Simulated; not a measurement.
GeF$_{4}$ in space group I-43m (No. 217; F on 8c, Ge on 2a) under volume change, PBE in a plane-wave PAW code, shape and atoms relaxed at each volume.

```json
[
 {"V (Å³/atom)": "18.129", "E − E(relaxed) (meV/atom)": "2.1", "P (GPa)": "0.41", "gap on the k-mesh (eV)": "5.56"},
 {"V (Å³/atom)": "18.727", "E − E(relaxed) (meV/atom)": "0.9", "P (GPa)": "0.22", "gap on the k-mesh (eV)": "5.61"},
 {"V (Å³/atom)": "19.325", "E − E(relaxed) (meV/atom)": "0.3", "P (GPa)": "0.15", "gap on the k-mesh (eV)": "5.66"},
 {"V (Å³/atom)": "19.922", "E − E(relaxed) (meV/atom)": "0.0", "P (GPa)": "0.01", "gap on the k-mesh (eV)": "5.70"},
 {"V (Å³/atom)": "20.520", "E − E(relaxed) (meV/atom)": "0.1", "P (GPa)": "-0.03", "gap on the k-mesh (eV)": "5.75"},
 {"V (Å³/atom)": "21.118", "E − E(relaxed) (meV/atom)": "0.4", "P (GPa)": "-0.12", "gap on the k-mesh (eV)": "5.79"},
 {"V (Å³/atom)": "21.715", "E − E(relaxed) (meV/atom)": "0.9", "P (GPa)": "-0.16", "gap on the k-mesh (eV)": "5.82"}
]
```

What does a third-order Birch–Murnaghan fit give for V₀, B₀ and B′?

V₀ = 20.12 Å³/atom, B₀ = 2.7 GPa, B′ = 7.0.

How does the gap respond to pressure near equilibrium?

dE_g/d ln V ≈ 1.5 eV, so dE_g/dP = −(dE_g/d ln V)/B₀ ≈ -540 meV/GPa (for the gap sampled on this mesh).

The workflow started from an entry of the Crystallography Open Database (COD). Its standing as an ambient phase is unchecked. The PBE relaxation kept the symmetry of its start; whether a distortion lowers the energy is not shown. The volume moved by 21 % from the start of the relaxation. A crystal of weakly bound molecules computed without a dispersion correction: the cell and the soft elastic constants depend strongly on that. Scalar-relativistic: spin–orbit coupling is off unless named, which matters more the heavier the elements.

Potentials: the later of the program's two PAW sets.
